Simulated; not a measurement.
Values for one crystal, relaxed and computed with an electronic-structure code at the r²SCAN level (PAW); other levels are named.

- Volume per atom = 16.43 Å³
- Band gap = 4.23 eV (indirect)
- Conduction-band minimum = at K (2 equivalent valleys)
- Valence-band maximum = at L
- Formation energy from the elements (no fitted shifts) = -3655 meV/atom
- Smallest direct gap on the standard path = 4.35 eV

Q: Pick the material that matches.
A) HfSiO4, I4_1/amd (Hf on 4a, Si on 4b, O on 16h)
B) B2O3, P3_121 (B on 6c, O on 6c, O on 3a)
C) Ga2O3, C2/m (Pearson symbol mS20)
D) La2O3, La2O3 or Ni2Al3 type

A: D, La2O3, La2O3 or Ni2Al3 type

Space group P-3m1 (La2O3 or Ni2Al3 type). The cell was relaxed with r²SCAN under the symmetry of its start. The references are the lowest solids computed at this level, not always the standard phases (solids in place of the gases). Spin–orbit coupling is left out wherever it is not named.

Potentials: the earlier of the program's two PAW sets.
